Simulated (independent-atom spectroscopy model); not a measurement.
# Electron backscattering and penetration of Mn₄Si₃Ni₅

Material: Mn₄Si₃Ni₅, density 6.847 g/cm³ (from a DFT-relaxed cell). Monte Carlo simulation with 6000 electron tracks, free-atom Dirac elastic cross sections and the Joy-Luo stopping power; no straggling, secondaries or channelling.

Input settings:

```yaml
task: "sem"
elements: ["Mn", "Si", "Ni"]
counts: [4, 3, 5]
density: 6.847   # g/cm^3
beam_energy: [3, 20, 50]   # keV
tilt: 60   # deg
```

Beam tilt 60° from the normal.

```
beam (keV)  backscatter coefficient  mean exit energy / beam energy  depth holding 99 % of tracks (nm)  median deposition depth (nm)  radius holding 90 % of exits (nm)
         3                     0.47                            0.73                                 54                            13                                 35
        20                     0.48                            0.77                               1200                           320                                750
        50                     0.49                            0.78                               5500                          1500                               3600
```

Run: 1.9 s of CPU time on 1 thread of Intel(R) Xeon(R) Processor @ 2.60GHz (shared host), peak memory 0.87 GiB.
